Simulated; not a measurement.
An ordered 4-atom cell of RbLiBr₂ on the rocksalt lattice (P4/mmm), relaxed with r2SCAN in a PAW code. Space group P4/mmm (No. 123), tetragonal; conventional cell a = 4.580 Å, c = 6.464 Å, 33.90 Å³ an atom. Around Li lie 6 Br at 3.23–3.24 Å; around Br lie 2 Li at 3.23 Å and 4 Rb at 3.24 Å; around Rb lie 6 Br at 3.23–3.24 Å; around Br lie 2 Rb at 3.23 Å and 4 Li at 3.24 Å.

The axes x, y and z are those of this cell:
```
CELL_PARAMETERS angstrom
4.58042 0.00000 0.00000
0.00000 4.58042 0.00000
0.00000 0.00000 6.46373
ATOMIC_POSITIONS crystal
Li 0.00000 0.00000 0.00000
Br 0.00000 0.00000 0.50000
Rb 0.50000 0.50000 0.50000
Br 0.50000 0.50000 0.00000
```

Unstrained: The PBE gap is direct at Γ: 3.660 eV. r2SCAN gives a direct gap of 4.361 eV at Γ. With HSE06 the gap is 4.798 eV and direct, at Γ. Meshes: PBE 6×6×4, r2SCAN 6×6×4, HSE06 4×4×4. Strains are changes of length per length. After each strain the atoms were relaxed again with r2SCAN within the symmetry that the strain leaves, so tilts or polar shifts that break it weren't tested; points keep the names that they have in the unstrained zone. The cell comes from a prototype generator: it can be a known phase or a hypothetical one. Spin polarisation is off.

(1) Estimate what epitaxial +2.28 % in the xy plane, free normal strain -0.63 % does to the gap.

(2) Estimate what uniaxial +2.42 % along z, other directions held does to the gap.

Results:

(1) PBE: the gap goes from 3.660 to 3.614 eV (-0.046 eV). r2SCAN: the gap goes from 4.361 to 4.302 eV (-0.059 eV). HSE06: the gap goes from 4.798 to 4.737 eV (-0.061 eV). The r2SCAN energy rises by 4.3 meV an atom.

(2) PBE: the gap goes from 3.660 to 3.592 eV (-0.068 eV). r2SCAN: the gap goes from 4.361 to 4.290 eV (-0.071 eV). HSE06: the gap goes from 4.798 to 4.725 eV (-0.073 eV). The r2SCAN energy rises by 2.2 meV an atom.

The runs are scalar-relativistic, without spin-orbit coupling.

The meshes of the hybrids are coarse, so their gaps aren't converged to the digits shown.

Wall times with 4 atoms in the input: PBE single point (2 runs), 1.1 to 1.2 s each on 4 threads; r2SCAN single point (3 runs), 2.5 to 14 s each on 2 to 4 threads; PBE band structure, 8.7 s on 2 threads; PBE relaxation, 24 s on 2 threads; HSE06 single point (3 runs), 29 s to 2.3 min each on 2 to 4 threads; r2SCAN relaxation, 38 s on 2 threads. They ran on Intel Xeon Platinum 8488C (Sapphire Rapids), where recorded. This isn't a like-for-like benchmark. Some hosts were shared, and the program was a development build.
